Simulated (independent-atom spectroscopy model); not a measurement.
# Data sheet for CuTe₂Br from an independent-atom model

Density 5.818 g/cm³ (from a cell in the Crystallography Open Database); formula mass 399 g/mol; mass fractions Cu 15.9 %, Te 64.0 %, Br 20.0 %.

**X-ray optical constants.** Calculated from Henke scattering factors for independent atoms, n = 1 − δ + iβ; rough below about 100 eV and near edges. The attenuation length counts photoabsorption alone, and no critical angle is given where β exceeds 0.3 δ.

| hν (eV) | δ | β | attenuation length (μm) | critical angle (°) |
| --- | --- | --- | --- | --- |
| 91.84 | 2.252e-02 | 5.326e-02 | 0.0202 | – |
| 271 | 5.480e-03 | 3.217e-03 | 0.113 | – |
| 277 | 5.316e-03 | 3.082e-03 | 0.116 | – |
| 392.4 | 2.963e-03 | 1.371e-03 | 0.183 | – |
| 1486.7 | 3.782e-04 | 1.257e-04 | 0.528 | – |
| 6403.8 | 2.420e-05 | 3.323e-06 | 4.64 | 0.399 |
| 15200 | 4.373e-06 | 2.452e-07 | 26.5 | 0.169 |

The total electron density is 1.48 per Å³.

**Photoelectron survey.** Peak areas are calculated for a homogeneous solid (computed cross sections, dipole angular factors, TPP-2M paths, tabulated binding energies of the elements, no chemical shifts). The TPP-2M gap parameter is set to 0, which shortens the paths if the solid is an insulator. Listed are full shells bound by more than 14 eV, with kinetic energy above 150 eV and area above 1 % of the strongest (a doublet is listed only if both partners pass the cuts on binding and kinetic energy, and then whole if its stronger partner passes 1 %); Auger lines and the 2s levels of N, O and F are left out, and shallow levels are bands in real solids.

Conditions: photon energy 1253.6 eV, 54.7° between source and analyser.

```
binding energy (eV)  assignment  relative intensity
               40.4    Te 4d5/2                17.8
               41.9    Te 4d3/2                12.3
               69.0    Br 3d5/2                 7.8
               70.0    Br 3d3/2                 5.3
               75.1    Cu 3p3/2                 6.6
               77.3    Cu 3p1/2                 3.4
              103.3       Te 4p                21.9
              122.5       Cu 3s                 3.4
              169.4       Te 4s                 6.0
              182.0    Br 3p3/2                11.8
              189.0    Br 3p1/2                 6.1
              257.0       Br 3s                 4.9
              573.0    Te 3d5/2               100.0
              583.4    Te 3d3/2                68.1
              820.8    Te 3p3/2                34.8
              870.8    Te 3p1/2                14.9
              932.7    Cu 2p3/2                27.3
              952.3    Cu 2p1/2                13.5
             1006.0       Te 3s                 8.2
             1096.7       Cu 2s                 5.2
```

**X-ray fluorescence.** Calculated with the Sherman equation for a thick sample under monochromatic light: primary fluorescence only, ideal detector. Only a fixed set of main lines is modelled (Kα, Kβ; from Sc Lℓ, Lη, Lα, Lβ1-4,6,15, Lγ1-3; from Gd Mα and Mβ, which are rough), and Siegbahn partners within 80 eV are merged at their weighted mean. Lines under 1 keV or 0.3 % are left out.

Conditions: 40 keV photons, incidence 30°, take-off 60° from the surface.

| energy (keV) | assignment | relative intensity | depth (μm) |
| --- | --- | --- | --- |
| 3.768 | Te Lα1,2 | 0.79 | 3.1 |
| 4.029 | Te Lβ1 | 0.48 | 3.7 |
| 8.041 | Cu Kα1,2 | 0.92 | 6.7 |
| 11.908 | Br Kα1,2 | 4.9 | 13 |
| 13.290 | Br Kβ1,3 | 0.94 | 16 |
| 27.202 | Te Kα2 | 53.3 | 37 |
| 27.472 | Te Kα1 | 100.0 | 37 |
| 30.978 | Te Kβ1,3 | 31.5 | 41 |
| 31.704 | Te Kβ2 | 6.3 | 42 |

The depth is the 1/e sampling depth of each line in this geometry.

**Core-loss edges.** Calculated core-loss signals from Born partial cross sections, each subshell integrated from its own tabulated edge; fine structure, white lines and giant resonances are missing. Listed are K, p, d and f edges from 35 to 3200 eV; where a pair is split by more than 0.35 of the window only the lower edge is given, and overlap of windows is ignored.

Conditions: 200 keV beam, collection semi-angle 20 mrad, window 100 eV.

```
edge (eV)  assignment  relative intensity  cross section (b)
       40     Te N4,5               100.0             704000
       69     Br M4,5                 8.1             114000
       75     Cu M2,3                 2.2              30800
      103     Te N2,3                 3.2              22300
      182     Br M2,3                0.67               9440
      573     Te M4,5                 1.7              11700
      821       Te M3                0.11                754
      933     Cu L2,3                0.13               1760
     1550       Br L3               0.023                325
```
